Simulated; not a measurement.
**SrAc3: a workflow**

Level of theory: DFT, PBEsol, scalar-relativistic, no spin polarisation; plane waves to 600 eV with PAW datasets, Γ-centred 8×8×8 mesh, 0.05 eV Gaussian smearing. The datasets are the program's generated set soft_2.

The chain of runs began from a structure of the Materials Project database, expanded in volume; all values here are this work's own. Such entries can be computed or ordered models and not known phases.

Starting cell:

```
Ac Sr
1.0
    -2.94285    2.94285    5.83137
     2.94285   -2.94285    5.83137
     2.94285    2.94285   -5.83137
Ac Sr
3 1
Direct
  0.50000 0.50000 0.00000
  0.75000 0.25000 0.50000
  0.25000 0.75000 0.50000
  0.00000 0.00000 0.00000
```

The runs in order:

```
run   level  k-mesh                                   kind  V (Å³/atom)  P (GPa)  E − E(final) (meV/atom)  gap on the mesh (eV)
  1  PBEsol   4×4×4                             fixed cell        50.50     -2.8                        –                 metal
  2  PBEsol   4×4×4  shape and atoms relaxed, volume fixed        50.50     -2.8                        –                 metal
  3  PBEsol   4×4×4  shape and atoms relaxed, volume fixed        49.55     -2.5                        –                 metal
  4  PBEsol   4×4×4  shape and atoms relaxed, volume fixed        47.08     -1.7                        –                 metal
  5  PBEsol   4×4×4  shape and atoms relaxed, volume fixed        44.72     -0.7                        –                 metal
  6  PBEsol   4×4×4  shape and atoms relaxed, volume fixed        44.19     -0.4                        –                 metal
  7  PBEsol   8×8×8  shape and atoms relaxed, volume fixed        44.19     -0.4                      0.0                 metal
```

At this volume the pressure is -0.38 GPa; it isn't quite the equilibrium of this level of theory.

The final structure (symmetry read at 0.01 Å). It takes space group I4/mmm (No. 139, tetragonal). Conventional cell: a = 5.629 Å, b = 5.629 Å, c = 11.155 Å, α = 90.00°, β = 90.00°, γ = 90.00°. Around Ac (site symmetry 4/mmm) lie 8 Ac at 3.96 Å and 4 Sr at 3.98 Å. Ac (site symmetry -4m2) is surrounded by 8 Ac at 3.96 to 3.98 Å and 4 Sr at 3.96 Å. Sr (site symmetry 4/mmm) is surrounded by 12 Ac at 3.96 to 3.98 Å. (Neighbours are counted to 15 % beyond the shortest distance.)

- At the final geometry the gap, band path included, is zero (metallic).
- The runs in the table took roughly 9 core-minutes.

**Why it comes out so.**

With 73 valence electrons in the calculation's cell and no magnetic order, the bands, two electrons each, can't all be full or empty: band theory demands a metal.

No spin–orbit coupling, a notable omission for heavy elements.
